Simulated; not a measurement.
BAs in space group Pm-3n (No. 223; B on 6c, As on 6d) under volume change, the unnamed program at the PBE level (PAW), scaled uniformly.

```json
[
 {"V (Å³/atom)": "15.750", "E − E(relaxed) (meV/atom)": "51.0", "P (GPa)": "11.35", "gap on the k-mesh (eV)": "0.46"},
 {"V (Å³/atom)": "16.270", "E − E(relaxed) (meV/atom)": "21.5", "P (GPa)": "6.98", "gap on the k-mesh (eV)": "0.50"},
 {"V (Å³/atom)": "16.789", "E − E(relaxed) (meV/atom)": "5.1", "P (GPa)": "3.22", "gap on the k-mesh (eV)": "0.54"},
 {"V (Å³/atom)": "17.308", "E − E(relaxed) (meV/atom)": "0.0", "P (GPa)": "0.01", "gap on the k-mesh (eV)": "0.58"},
 {"V (Å³/atom)": "17.827", "E − E(relaxed) (meV/atom)": "4.6", "P (GPa)": "-2.75", "gap on the k-mesh (eV)": "0.61"},
 {"V (Å³/atom)": "18.347", "E − E(relaxed) (meV/atom)": "17.4", "P (GPa)": "-5.12", "gap on the k-mesh (eV)": "0.63"},
 {"V (Å³/atom)": "18.866", "E − E(relaxed) (meV/atom)": "37.3", "P (GPa)": "-7.14", "gap on the k-mesh (eV)": "0.65"}
]
```

What does a third-order Birch–Murnaghan fit give for V₀, B₀ and B′?

V₀ = 17.31 Å³/atom, B₀ = 99.0 GPa, B′ = 4.1.

How does the gap respond to pressure near equilibrium?

dE_g/d ln V ≈ 1.1 eV, so dE_g/dP = −(dE_g/d ln V)/B₀ ≈ -11 meV/GPa (for the gap sampled on this mesh).

The start of the workflow was typed in or built on a structure type; neither database checked (COD, Materials Project) lists it. It is not the phase usual at ambient conditions (space group No. 216). The cell was relaxed with PBE under the symmetry of its start; its stability against distortions is not shown here. Its formation energy is positive at this level, so the cell may be metastable or incomplete. Scalar-relativistic: spin–orbit coupling is off unless named, which matters more the heavier the elements.

Potentials: the earlier of the program's two PAW sets.
